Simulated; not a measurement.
BeSO$_{4}$:
```cif
data_BeO4S
_chemical_formula_sum 'S1 Be1 O4'
_space_group_name_H-M_alt 'P 1'
_space_group_IT_number 1
_cell_length_a 4.77240
_cell_length_b 4.77240
_cell_length_c 4.77240
_cell_angle_alpha 122.307
_cell_angle_beta 122.307
_cell_angle_gamma 86.048
loop_
_space_group_symop_operation_xyz
  'x, y, z'
loop_
_atom_site_label
_atom_site_type_symbol
_atom_site_fract_x
_atom_site_fract_y
_atom_site_fract_z
_atom_site_occupancy
S1 S 0.00000 0.00000 0.00000 1
Be1 Be 0.75000 0.25000 0.50000 1
O1 O 0.35415 0.99207 0.10620 1
O2 O 0.00793 0.11413 0.36208 1
O3 O 0.88587 0.24795 0.89380 1
O4 O 0.75205 0.64585 0.63792 1
```

Relaxed with PBE.

Which orbitals make up the states near the band edges in PBE (plane waves, PAW)?

Top 1 eV of the valence band: O 2p 98 %. Bottom 1 eV of the conduction band: Be 2s 35 %, S 3s 19 %, O 2s 19 %, O 2p 12 %, outside the projected shells 13 %. Projections are on Löwdin-orthogonalised atomic valence shells; empty p or d shells of many metals are not among them.

Tabulate the density of states.

States/eV per cell of 6 atoms, in 0.25 eV bins, energy from the valence-band maximum.

| E (eV) | total | O 2p | S 3p | O 2s |
|---|---|---|---|---|
| -7.85 | 0.00 | 0.00 | 0.00 | 0.00 |
| -7.60 | 0.00 | 0.00 | 0.00 | 0.00 |
| -7.35 | 0.16 | 0.11 | 0.03 | 0.01 |
| -7.10 | 1.99 | 1.32 | 0.31 | 0.17 |
| -6.85 | 3.85 | 2.57 | 0.59 | 0.40 |
| -6.60 | 2.60 | 1.74 | 0.42 | 0.32 |
| -6.35 | 3.08 | 2.06 | 0.49 | 0.42 |
| -6.10 | 7.95 | 5.33 | 1.26 | 1.10 |
| -5.85 | 4.37 | 2.90 | 0.69 | 0.64 |
| -5.60 | 0.00 | 0.00 | 0.00 | 0.00 |
| -5.35 | 0.00 | 0.00 | 0.00 | 0.00 |
| -5.10 | 0.00 | 0.00 | 0.00 | 0.00 |
| -4.85 | 0.00 | 0.00 | 0.00 | 0.00 |
| -4.60 | 0.00 | 0.00 | 0.00 | 0.00 |
| -4.35 | 0.00 | 0.00 | 0.00 | 0.00 |
| -4.10 | 0.00 | 0.00 | 0.00 | 0.00 |
| -3.85 | 0.00 | 0.00 | 0.00 | 0.00 |
| -3.60 | 0.00 | 0.00 | 0.00 | 0.00 |
| -3.35 | 2.90 | 2.56 | 0.14 | 0.09 |
| -3.10 | 5.46 | 4.85 | 0.22 | 0.17 |
| -2.85 | 5.32 | 4.83 | 0.15 | 0.12 |
| -2.60 | 3.50 | 3.22 | 0.08 | 0.06 |
| -2.35 | 5.70 | 5.30 | 0.11 | 0.07 |
| -2.10 | 4.75 | 4.40 | 0.10 | 0.06 |
| -1.85 | 5.39 | 5.02 | 0.11 | 0.06 |
| -1.60 | 6.98 | 6.57 | 0.10 | 0.03 |
| -1.35 | 0.00 | 0.00 | 0.00 | 0.00 |
| -1.10 | 0.00 | 0.00 | 0.00 | 0.00 |
| -0.85 | 1.55 | 1.49 | 0.00 | 0.03 |
| -0.60 | 4.42 | 4.26 | 0.01 | 0.07 |
| -0.35 | 3.69 | 3.60 | 0.00 | 0.03 |
| -0.10 | 14.33 | 14.12 | 0.02 | 0.06 |
| 0.15 | 0.00 | 0.00 | 0.00 | 0.00 |
| 0.40 | 0.00 | 0.00 | 0.00 | 0.00 |
| 0.65 | 0.00 | 0.00 | 0.00 | 0.00 |
| 0.90 | 0.00 | 0.00 | 0.00 | 0.00 |
| 1.15 | 0.00 | 0.00 | 0.00 | 0.00 |
| 1.40 | 0.00 | 0.00 | 0.00 | 0.00 |
| 1.65 | 0.00 | 0.00 | 0.00 | 0.00 |
| 1.90 | 0.00 | 0.00 | 0.00 | 0.00 |
| 2.15 | 0.00 | 0.00 | 0.00 | 0.00 |
| 2.40 | 0.00 | 0.00 | 0.00 | 0.00 |
| 2.65 | 0.00 | 0.00 | 0.00 | 0.00 |
| 2.90 | 0.00 | 0.00 | 0.00 | 0.00 |
| 3.15 | 0.00 | 0.00 | 0.00 | 0.00 |
| 3.40 | 0.00 | 0.00 | 0.00 | 0.00 |
| 3.65 | 0.00 | 0.00 | 0.00 | 0.00 |
| 3.90 | 0.00 | 0.00 | 0.00 | 0.00 |
| 4.15 | 0.00 | 0.00 | 0.00 | 0.00 |
| 4.40 | 0.00 | 0.00 | 0.00 | 0.00 |
| 4.65 | 0.00 | 0.00 | 0.00 | 0.00 |
| 4.90 | 0.00 | 0.00 | 0.00 | 0.00 |
| 5.15 | 0.00 | 0.00 | 0.00 | 0.00 |
| 5.40 | 0.00 | 0.00 | 0.00 | 0.00 |
| 5.65 | 0.00 | 0.00 | 0.00 | 0.00 |
| 5.90 | 0.00 | 0.00 | 0.00 | 0.00 |
| 6.15 | 0.00 | 0.00 | 0.00 | 0.00 |
| 6.40 | 0.00 | 0.00 | 0.00 | 0.00 |
| 6.65 | 0.00 | 0.00 | 0.00 | 0.00 |
| 6.90 | 0.02 | 0.00 | 0.00 | 0.00 |
| 7.15 | 0.13 | 0.01 | 0.00 | 0.03 |
| 7.40 | 0.24 | 0.03 | 0.00 | 0.05 |
| 7.65 | 0.36 | 0.05 | 0.01 | 0.07 |
| 7.90 | 0.56 | 0.09 | 0.02 | 0.09 |
| 8.15 | 0.96 | 0.18 | 0.06 | 0.13 |
| 8.40 | 2.66 | 0.64 | 0.31 | 0.27 |
| 8.65 | 3.88 | 1.04 | 0.62 | 0.33 |
| 8.90 | 5.22 | 1.25 | 1.83 | 0.43 |
| 9.15 | 2.55 | 0.61 | 1.06 | 0.20 |
| 9.40 | 6.93 | 1.83 | 2.83 | 0.46 |
| 9.65 | 5.35 | 1.44 | 2.29 | 0.38 |
| 9.90 | 2.92 | 0.82 | 1.27 | 0.20 |
| 10.15 | 0.20 | 0.06 | 0.09 | 0.01 |
| 10.40 | 0.14 | 0.03 | 0.01 | 0.00 |
| 10.65 | 3.82 | 0.73 | 0.15 | 0.05 |
| 10.90 | 2.26 | 0.18 | 0.09 | 0.03 |
| 11.15 | 1.57 | 0.07 | 0.07 | 0.02 |
| 11.40 | 0.75 | 0.04 | 0.04 | 0.02 |
| 11.65 | 1.39 | 0.06 | 0.05 | 0.02 |

Space group I-4. The workflow started from an entry of the Crystallography Open Database (COD). Whether it is the stable phase at ambient conditions was not checked. Symmetry was held in the PBE relaxation; its stability against distortions is not shown here.

Potentials: the later of the program's two PAW sets.
